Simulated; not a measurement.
CdSe (rock salt, Fm-3m) under volume change, plane-wave PAW HSE06, scaled uniformly.

| V (Å³/atom) | E − E(relaxed) (meV/atom) | P (GPa) |
|---|---|---|
| 20.930 | 47.6 | 8.05 |
| 21.620 | 19.9 | 4.89 |
| 22.310 | 4.8 | 2.23 |
| 23.000 | 0.0 | -0.01 |
| 23.690 | 4.2 | -1.90 |
| 24.380 | 15.8 | -3.49 |
| 25.070 | 33.8 | -4.83 |

Question: What does a third-order Birch–Murnaghan fit give for V₀, B₀ and B′?

Answer: V₀ = 23.00 Å³/atom, B₀ = 68.5 GPa, B′ = 4.7.

This is a known high-pressure phase of the composition, computed here at zero pressure and temperature. The HSE06 relaxation kept the symmetry of its start; whether a distortion lowers the energy is not shown.

Potentials: the later of the program's two PAW sets.
